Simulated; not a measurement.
**Compressing Li2Pd**

Computed with an electronic-structure code, DFT PBEsol, scalar-relativistic, plane waves, PAW. Settings: 420 eV cutoff, 12×12×16 k-mesh, Gaussian smearing of 0.10 eV, no spin polarisation.

The relaxed crystal:

```
CELL_PARAMETERS angstrom
4.20062 0.00000 0.00000
-2.10031 3.63784 0.00000
0.00000 0.00000 2.66207
ATOMIC_POSITIONS crystal
Li 0.33333 0.66667 0.50000
Li 0.66667 0.33333 0.50000
Pd 0.00000 0.00000 0.00000
```

Cell and atoms are relaxed at each pressure within the symmetry of the start, at zero temperature, so transitions that lower the symmetry aren't seen. The k-mesh given is that at zero pressure and may differ at others.

Question: Give the structure at 5 GPa.

Answer:
```
CELL_PARAMETERS angstrom
4.06895 0.00000 0.00000
-2.03448 3.52382 0.00000
0.00000 0.00000 2.62250
ATOMIC_POSITIONS crystal
Li 0.33333 0.66667 0.50000
Li 0.66667 0.33333 0.50000
Pd 0.00000 0.00000 0.00000
```
Symmetry: P6/mmm, No. 191, hexagonal system. Conventional cell: a = 4.069 Å, b = 4.069 Å, c = 2.623 Å, α = 90.00°, β = 90.00°, γ = 120.00°. Li (site symmetry -6m2) has 5 Li at 2.35 to 2.62 Å and 6 Pd at 2.69 Å as nearest neighbours. Around Pd (site symmetry 6/mmm) lie 2 Pd at 2.62 Å and 12 Li at 2.69 Å.

Timing: 7 of the runs behind this (inputs of 3 atoms) took 21 to 56 s of wall time each (median 23 s), on one thread of Arm Neoverse N1 or Arm Neoverse V2. Among them: PBEsol cell relaxation, 56 s. The hosts were shared, so the times are rough. The program was a development build.
